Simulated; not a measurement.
hypothetical Te (diamond)

```xyz
2
Lattice="0.0000 3.5926 3.5926 3.5926 0.0000 3.5926 3.5926 3.5926 0.0000" Properties=species:S:1:pos:R:3 pbc="T T T"
Te     1.7963     1.7963     1.7963
Te     0.0000     0.0000     0.0000
```

A phonon eigenvector at Γ is frozen into this cell: atom i moves by Q times the vector below, so Q is the largest atomic displacement, in Å. The cell is held. It is one choice among 3 degenerate patterns.

```tsv
atom	x	y	z
Te1	0.000	0.000	1.000
Te2	0.000	0.000	-1.000
```

All values below come from PBE (plane waves to 420 eV, PAW, scalar-relativistic). k mesh 11×11×11 (Γ-centred), Fermi-Dirac smearing 0.05 eV. Energies are smeared free energies. With partly filled bands, energies and forces of such displacements shift with the k mesh and the smearing. Spin-orbit coupling is left out, though Te is heavy. Te was placed on the diamond prototype; in this space group it isn't among the measured cells at hand, so it is a hypothetical phase, unless it forms under other conditions. Te was relaxed with its symmetry unable to fall. The zero of ΔE is the undisplaced structure.

Successive frames, forces in eV/Å:

| frame | ΔE (meV/cell) | F on Te1 | F on Te2 |
|---|---|---|---|
| Q = 0.000 Å | 0 | (0.000, 0.000, 0.000) | (0.000, 0.000, 0.000) |
| Q = 0.110 Å | -107 | (0.000, 0.000, 0.808) | (0.000, 0.000, -0.808) |
| Q = 0.220 Å | -239 | (0.000, 0.000, 0.260) | (0.000, 0.000, -0.260) |
| Q = 0.330 Å | -205 | (0.000, 0.000, -0.523) | (0.000, 0.000, 0.523) |

What are the energy and the forces in the next frame, Q = 0.440 Å?

ΔE (meV/cell) = -15.

```
atom     Fx     Fy      Fz
----  -----  -----  ------
Te1   0.000  0.000  -1.171
Te2   0.000  0.000   1.171
```

(A displaced cell: forces are minus the slopes of the energy, force constants its curvatures, and phonons follow from these.)
